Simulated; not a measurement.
Question: Each is relaxed and computed with plane-wave PAW r²SCAN. Which is the only one with a gap?
A) EuSbAu, P6_3/mmc (Sb on 2c, Au on 2d, Eu on 2a)
B) SbRu, Pnma (Ru on 4c, Sb on 4c)
C) SbOsSe, P2_1/c (Sb on 4e, Os on 4e, Se on 4e)
D) TbSb, rock salt

Answer: C, SbOsSe, P2_1/c (Sb on 4e, Os on 4e, Se on 4e). SbOsSe: gap 1.24 eV (indirect); EuSbAu: metal; TbSb: metal; SbRu: metal. The 4f shell is in the valence, and the state reached may lie above the lowest one. Spin orders computed, not proven ground states: EuSbAu, P6_3/mmc (Sb on 2c, Au on 2d, Eu on 2a) ferromagnetic; TbSb, rock salt ferromagnetic. Standing as an ambient phase not checked: SbOsSe, P2_1/c (Sb on 4e, Os on 4e, Se on 4e); EuSbAu, P6_3/mmc (Sb on 2c, Au on 2d, Eu on 2a); TbSb, rock salt; SbRu, Pnma (Ru on 4c, Sb on 4c). All cells were relaxed under the symmetry of their starts (and spin orders); stability against distortions was not tested throughout. Rows with no word on spin ran without spin polarisation. No Hubbard U is applied. Scalar-relativistic: spin–orbit coupling is off unless named, which matters more the heavier the elements.

Potentials: the later of the program's two PAW sets.
